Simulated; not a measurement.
Ba2HfO4 in space group I4/mmm (No. 139; Ba on 4e, Hf on 2a, O on 4c, O on 4e) at seven volumes, the unnamed program at the PBEsol level (PAW), shape and atoms relaxed at each. One row is withheld.

```
V (Å³/atom)  P (GPa)  gap on the k-mesh (eV)
-----------  -------  ----------------------
14.904         14.37                    3.25
15.395          8.72                    3.30
15.887          3.98                    3.34
16.378          0.00                    3.38
16.869             ?                       ?
17.361         -6.02                    3.39
17.852         -8.15                    3.37
```

**Question.** Fit the shown pressures and predict the withheld one.

**Answer.** P = (3/2)B₀(x^(7/2) − x^(5/2))[1 + (3/4)(B′ − 4)(x − 1)] with x = (V₀/V)^(2/3). Least squares on the six rows gives V₀ = 16.381 Å³/atom, B₀ = 119 GPa, B′ = 5.19. At V = 16.869, x = 0.9806 and P = -3.24 GPa. The run itself gave -3.32 GPa.

**Question.** Do the same for the gap.

**Answer.** A parabola in y = ln(V/V₀) gives E_g = 3.37 + (0.6)y + (-7)y² eV; at y = 0.0294 the fit, with its coefficients unrounded, gives 3.39 eV. The run gave 3.39 eV.

The first step of the workflow began from a Materials Project structure, measured or hypothetical; the Crystallography Open Database copy checked does not list it. Its standing as an ambient phase is unchecked. The PBEsol relaxation kept the symmetry of its start; its stability against distortions is not shown here. No spin polarisation was allowed. Spin–orbit coupling is left out wherever it is not named.

Potentials: the later of the program's two PAW sets.
